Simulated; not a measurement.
Rb2PdF6 (space group Fm-3m)

```xyz
9
Lattice="0.0000 4.2816 4.2816 4.2816 0.0000 4.2816 4.2816 4.2816 0.0000" Properties=species:S:1:pos:R:3 pbc="T T T"
Rb     6.4224     6.4224     6.4224
Rb     2.1408     2.1408     2.1408
Pd     0.0000     0.0000     0.0000
F      4.2816     4.2816     6.6472
F      4.2816     4.2816     1.9161
F      6.6472     4.2816     4.2816
F      1.9161     4.2816     4.2816
F      4.2816     6.6472     4.2816
F      4.2816     1.9161     4.2816
```

E(V) scan at fixed shape, V₀ the volume above. The atoms relax within the cell's symmetry.

Level of theory: PBEsol (plane waves to 420 eV, PAW, scalar-relativistic). k mesh 7×7×7 (Γ-centred), Fermi-Dirac smearing 0.05 eV. E stands for the smeared free energy. Compression counts positive. Rb2PdF6 is run without spin polarisation and with no Hubbard U. Rb2PdF6 was relaxed with its symmetry unable to fall. ΔE is measured from the relaxed starting cell.

```tsv
V (Å³/atom)	ΔE (meV/atom)
15.698	12.0
16.135	6.3
16.571	2.7
17.007	0.6
17.443	0.0
17.879	0.5
18.315	withheld
18.751	4.5
19.187	7.6
```

Task: Fit a third-order Birch-Murnaghan form (E₀, V₀, B₀, B₀′ free) to the given rows and predict ΔE at V = 18.315.

Result: Least squares on the 8 given rows: ΔE = E₀ + (9V₀B₀/16)·y²·[2 + (B₀′ − 4)y], y = (V₀/V)^(2/3) − 1, with V₀ = 17.448 Å³/atom, B₀ = 17.38 GPa (160.2 GPa = 1 eV/Å³; the term in eV is multiplied by 1000), B₀′ = 5.61, E₀ = -0.02 meV/atom; root-mean-square residual 0.03 meV/atom. At 18.315 the fit gives 2.1 meV/atom; the calculation gives 2.1 meV/atom, the same to the digits shown. For the pressure the fit gives -0.74 GPa against the computed -0.71 GPa.

(A scan under strain: stresses follow from slopes of the energy per volume, elastic moduli from its curvatures.)
